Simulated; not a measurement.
Si (diamond, Fd-3m) at seven volumes, the unnamed program at the r²SCAN level (PAW), scaled uniformly. One row is withheld.

| V (Å³/atom) | P (GPa) | gap on the k-mesh (eV) |
|---|---|---|
| 18.356 | ? | ? |
| 18.961 | 6.82 | 0.67 |
| 19.567 | 3.15 | 0.73 |
| 20.172 | 0.00 | 0.78 |
| 20.777 | -2.70 | 0.84 |
| 21.382 | -5.00 | 0.88 |
| 21.987 | -6.95 | 0.93 |

Q: Fit the shown pressures and predict the withheld one.

A: P = (3/2)B₀(x^(7/2) − x^(5/2))[1 + (3/4)(B′ − 4)(x − 1)] with x = (V₀/V)^(2/3). Least squares on the six rows gives V₀ = 20.171 Å³/atom, B₀ = 96.8 GPa, B′ = 4.22. At V = 18.356, x = 1.0649 and P = 11.14 GPa. The run itself gave 11.12 GPa.

Q: Do the same for the gap.

A: A parabola in y = ln(V/V₀) gives E_g = 0.78 + (1.8)y + (-1)y² eV; at y = -0.0943 the fit, with its coefficients unrounded, gives 0.61 eV. The run gave 0.60 eV.

Symmetry was held in the r²SCAN relaxation.

Potentials: the later of the program's two PAW sets.
